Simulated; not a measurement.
IrOs3:
```yaml
crystal:
  lattice:
    - [3.83358, 0.00000, 0.00000]
    - [0.00000, 3.83358, 0.00000]
    - [0.00000, 0.00000, 3.83358]
  atoms:
    - { symbol: Os, position: [0.00000, 0.50000, 0.50000] }
    - { symbol: Os, position: [0.50000, 0.50000, 0.00000] }
    - { symbol: Os, position: [0.50000, 0.00000, 0.50000] }
    - { symbol: Ir, position: [0.00000, 0.00000, 0.00000] }
```

This is the r²SCAN-relaxed structure.

Question: All from the unnamed program at the r²SCAN level (PAW), unless another level is named. Predict the density of states at the Fermi level.

Answer: 0.58 states/eV per atom (mean over ±0.08 eV).

Question: Give the formation energy from the elements (no fitted shifts).

Answer: 0.088 eV/atom.

Space group Pm-3m (Cu3Au type). The start of the workflow was typed in or built on a structure type; neither database checked (COD, Materials Project) lists it. Whether it is the stable phase at ambient conditions was not checked. Symmetry was held in the r²SCAN relaxation; whether a distortion lowers the energy is not shown. No spin polarisation was allowed. The references are the lowest solids computed at this level, not always the standard phases. Scalar-relativistic: spin–orbit coupling is off unless named, which matters more the heavier the elements.

Potentials: the earlier of the program's two PAW sets. The files were generated under PBE; for other functionals the program regenerates the frozen cores, and for LDA and PBEsol the local potential too.
